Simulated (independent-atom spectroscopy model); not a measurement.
# Electron backscattering and penetration of K₂TlGaF₆

Material: K₂TlGaF₆, density 4.104 g/cm³ (from a DFT-relaxed cell). Monte Carlo simulation with 6000 electron tracks, free-atom Dirac elastic cross sections and the Joy-Luo stopping power; no straggling, secondaries or channelling.

Beam tilt 60° from the normal.

```csv
beam (keV),backscatter coefficient,mean exit energy / beam energy,depth holding 99 % of tracks (nm),median deposition depth (nm),radius holding 90 % of exits (nm)
10,0.51,0.77,650,170,420
20,0.52,0.79,2100,540,1300
30,0.54,0.79,4000,1100,2400
```

Run: 1.3 s of CPU time on 1 thread of Intel(R) Xeon(R) Processor @ 2.60GHz (shared host), peak memory 0.87 GiB.
